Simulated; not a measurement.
An input:

Input:
```yaml
crystal:
  lattice:
    - [0.0, 3.936107126, 3.936107126]
    - [3.936107126, 0.0, 3.936107126]
    - [3.936107126, 3.936107126, 0.0]
  atoms:
    - { symbol: Sr, position: [0.25, 0.25, 0.25] }
    - { symbol: Sr, position: [0.75, 0.75, 0.75] }
    - { symbol: Ga, position: [0.0, 0.0, 0.0] }
    - { symbol: Sb, position: [0.5, 0.5, 0.5] }
    - { symbol: O, position: [0.7504819833, 0.2495180167, 0.7504819833] }
    - { symbol: O, position: [0.2495180167, 0.7504819833, 0.2495180167] }
    - { symbol: O, position: [0.7504819833, 0.2495180167, 0.2495180167] }
    - { symbol: O, position: [0.2495180167, 0.7504819833, 0.7504819833] }
    - { symbol: O, position: [0.7504819833, 0.7504819833, 0.2495180167] }
    - { symbol: O, position: [0.2495180167, 0.2495180167, 0.7504819833] }
kpoints:
  mp_grid: { grid: [6, 6, 6] }
basis: { xc_grid: 2 }
hamiltonian:
  xc: pbesol
  pseudopotentials: { kind: paw }
scf:
  occupations: { method: gaussian, width: 0.01 }
relax:
  f_tol: 0.002
  max_steps: 60
  cell: { stress_tol: 0.015 }
output: { eigenvalues: true }
```

Task: How many symmetry operations and irreducible k-points will the run report?

Result: 48 operations, 16 of 216 k-points.

Task: With a cutoff of 420 eV, how many plane waves at Γ?

Result: 2421.

It took roughly 19 core-seconds on shared server cores.

Space group Fm-3m. The first step of the workflow began from a Materials Project structure, measured or hypothetical; the Crystallography Open Database copy checked does not list it. Whether it is the stable phase at ambient conditions was not checked. The PBEsol relaxation kept the symmetry of its start; whether a distortion lowers the energy is not shown. Scalar-relativistic: spin–orbit coupling is off unless named, which matters more the heavier the elements.

Potentials: the later of the program's two PAW sets.

The program is a plane-wave DFT code.
